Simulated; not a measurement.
One starting cell of C (a generated cell, C placed in the AFLOW prototype A_hP6_194_h (as in C)) was relaxed twice with the program (plane waves, PAW, scalar-relativistic): with PBEsol at 420 eV and with PBE at 420 eV. The PBEsol result:

```yaml
crystal:
  lattice:
    - [4.43561, 0.00000, 0.00000]
    - [-2.21781, 3.84135, 0.00000]
    - [0.00000, 0.00000, 2.51942]
  atoms:
    - { symbol: C, position: [0.44798, 0.89595, 0.25000] }
    - { symbol: C, position: [0.55202, 0.44798, 0.75000] }
    - { symbol: C, position: [0.10405, 0.55202, 0.25000] }
    - { symbol: C, position: [0.55202, 0.10405, 0.75000] }
    - { symbol: C, position: [0.44798, 0.55202, 0.25000] }
    - { symbol: C, position: [0.89595, 0.44798, 0.75000] }
```

```
quantity                           PBEsol      PBE
--------------------------------  -------  -------
space group                       P6₃/mmc  P6₃/mmc
volume (Å³/atom)                     7.15     7.25
a (Å)                               4.436    4.457
c (Å)                               2.519    2.530
gap (eV, no spin-orbit coupling)     2.24     2.27
```

Both levels end in the same structure; PBE's volume is 1.4 % larger; its gap is the same within 0.05 eV. Neither column is exact.

No spin polarisation in the result.

The run could not lose the symmetry of its start; a randomly shaken copy of 12 atoms returns to this structure.

The relaxed structure here is a generated cell of C: the first start was made by placing the elements on the sites of a structure type, and the end was not matched to a known phase here, so it may be hypothetical. A known form of C has the same space group but another cell.

The program is a code for electronic structure.
